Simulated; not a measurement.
Theory: DFT PBE, scalar-relativistic, plane waves, PAW. All cells share a 420 eV cutoff and Γ-centred k meshes spaced at most about 0.3 Å⁻¹ (about 0.25 or finer for metals, 2π included). No spin polarisation.

The zero of energy is the elements' standard structures at the same level; no fitted shifts are applied.

These are static total energies at zero pressure.

The competitors are the elements and 17 reference phases of this chemical system (from databases or known types, among them Ti3Si, Ti5Si, Ti5Si3, Ti5Si4, TiSi, TiSi2, Zr2Si, Zr3Si), relaxed at the same level; other known phases may be missing.

Task: Find a crystal containing Zr, Ti and Si that lies within 0.1 eV/atom of the hull of database phases or under it, and is metallic.

Result: Zr3TiSi8, space group C222 (No. 21), at -0.547 eV/atom against the elements, with no gap on its mesh. Zr on a site of symmetry 2 is surrounded by 4 Si at 2.67–2.68 Å, 6 Si at 2.85–2.94 Å, 2 Zr at 3.34 Å and 2 Ti at 3.34 Å; Zr on a site of symmetry 222 is surrounded by 10 Si at 2.73–2.99 Å and 4 Zr at 3.34 Å; Ti is surrounded by 4 Si at 2.62 Å, 6 Si at 2.84–2.92 Å and 4 Zr at 3.34 Å; around Si on a site of symmetry 1 lie 3 Si at 2.58–2.73 Å, 1 Ti at 2.62 Å, 4 Zr at 2.73–2.94 Å, 2 Si at 2.93–3.02 Å and 4 Si at 3.28–3.42 Å; 2 more sites not described.

```cif
data_structure
_symmetry_space_group_name_H-M 'C222'
_symmetry_Int_Tables_number 21
_cell_length_a 8.6031
_cell_length_b 8.8925
_cell_length_c 5.0394
_cell_angle_alpha 90.000
_cell_angle_beta 90.000
_cell_angle_gamma 90.000
_cell_volume 385.53
loop_
_atom_site_label
_atom_site_type_symbol
_atom_site_symmetry_multiplicity
_atom_site_Wyckoff_symbol
_atom_site_fract_x
_atom_site_fract_y
_atom_site_fract_z
_atom_site_occupancy
Zr1 Zr 4 k 0.25000 0.25000 0.74848 1
Zr2 Zr 2 d 0.00000 0.00000 0.50000 1
Ti1 Ti 2 b 0.50000 0.00000 0.00000 1
Si1 Si 8 l 0.59159 0.75605 0.24490 1
Si2 Si 4 f 0.65286 0.00000 0.50000 1
Si3 Si 4 e 0.16103 0.00000 0.00000 1
```

The lowest competing mixture:

| phase | space group | source | share of atoms | ΔE_f (eV/atom) |
| --- | --- | --- | --- | --- |
| TiSi2 | Cmcm (No. 63) | Materials Project | 0.2500 | -0.566 |
| ZrSi2 | Cmcm (No. 63) | Materials Project | 0.7500 | -0.666 |

The candidate lies 94 meV/atom above it. The candidate matches no cell in the subsets of the Crystallography Open Database and the Materials Project at hand. It is metastable at best. Checks: no imaginary mode at Γ (other wave vectors untested). Other answers may fit too; this one was computed.
